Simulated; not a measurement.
Calculated with an electronic-structure code: ZrBrN, relaxation

Launch command:

```bash
dft run input.yaml --threads 2 --pin off --max-ram 3584MiB --backend cpu --events-out ev --progress --plain --runs-dir out
```

Input:

```yaml
crystal:
  lattice:
    - [4.029858, 0.0, 0.0]
    - [0.0, 3.436719, 0.0]
    - [0.0, 0.0, 8.550236]
  atoms:
    - { symbol: Zr, position: [0.0, 0.5, 0.08] }
    - { symbol: Zr, position: [0.5, 0.0, 0.92] }
    - { symbol: "N", position: [0.0, 0.0, 0.95] }
    - { symbol: "N", position: [0.5, 0.5, 0.05] }
    - { symbol: Br, position: [0.0, 0.0, 0.33] }
    - { symbol: Br, position: [0.5, 0.5, 0.67] }
  symmetry: { tolerance: 0.0003 }
kpoints:
  mp_grid: { grid: [6, 7, 3], shift: [0, 0, 0] }
magnetization:
  spin_polarized: false
scf:
  occupations: { method: gaussian, width: 0.1469 }
  lower_state_search: "off"
hamiltonian:
  pseudopotentials: { kind: paw }
  xc: r2scan
basis:
  ecutwfc: 500
  fft_grid_basis: typed
relax:
  max_steps: 60
  cell: { p_target: 0.0 }
output:
  forces: true
  stress: true
  eigenvalues: true
  bader: true
  populations: true
  elf: true
  write_potential: true
  volumetric_format: npy
  dos:
    e_range: [-12, 8]
    de: 0.05
    projected: { site_lists: { Br: [Br], "N": ["N"], Zr: [Zr] } }
checkpoint:
  read: saved_state
```

Origin of the cell: a known structure type with other elements, at an estimated volume, so it need not be a known compound.

The saved state is a converged single point of the same cell.

Steps («new basis» is an SCF on plane waves selected anew at the same cell):

```tsv
step	ΔF (meV/atom)	max force component (eV/Å)	P (GPa)	volume (Å³)	SCF iterations	step was
1	0.0	5.367	20.75	118.42	6	accepted
2	-271.7	1.192	0.41	130.22	8	accepted
3	-283.7	0.191	-1.06	132.47	7	accepted
4	-286.1	0.024	-0.45	133.58	7	accepted
5	-286.8	0.066	0.09	133.69	6	accepted
6	-286.9	0.017	-0.01	134.33	6	accepted
7	-286.9	0.000	0.00	134.35	5	accepted
8	-287.9	0.000	0.02	134.35	6	new basis
```

The starting structure.

Space group Pmmn (No. 59); the run's cell has a = 4.030 Å, b = 3.437 Å, c = 8.550 Å, α = 90.00°, β = 90.00°, γ = 90.00°. Shortest distances: N–Zr 2.03 Å, Br–Zr 2.74 Å, N–N 2.78 Å, Zr–Zr 2.98 Å, Br–N 3.25 Å, Br–Br 3.44 Å.

After:

Space group Pmmn (No. 59); the run's cell has a = 4.114 Å, b = 3.620 Å, c = 9.022 Å, α = 90.00°, β = 90.00°, γ = 90.00°. Shortest distances: N–Zr 2.15 Å, Br–Zr 2.77 Å, N–N 2.79 Å, Br–N 3.25 Å, Zr–Zr 3.26 Å.

```
CELL_PARAMETERS angstrom
4.11399 0.00000 0.00000
0.00000 3.61992 0.00000
0.00000 0.00000 9.02163
ATOMIC_POSITIONS crystal
Zr 0.00000 0.50000 0.09796
Zr 0.50000 0.00000 0.90204
N 0.00000 0.00000 0.96955
N 0.50000 0.50000 0.03045
Br 0.00000 0.00000 0.32987
Br 0.50000 0.50000 0.67013
```

```
Free energy lowered by  : 287.9 meV/atom
Volume change           : 13.46 %
Final pressure          : 0.02 GPa
Relaxation steps listed : 8
```

Caveats: the given cell is far from equilibrium, with atoms too close or a volume far off; the relaxation held the start's symmetry, so the end may be a saddle point.

It ran for 59 s on 2 threads of Intel(R) Xeon(R) 6975P-C (Granite Rapids) (shared host), peak memory 0.78 GiB, from a saved density.
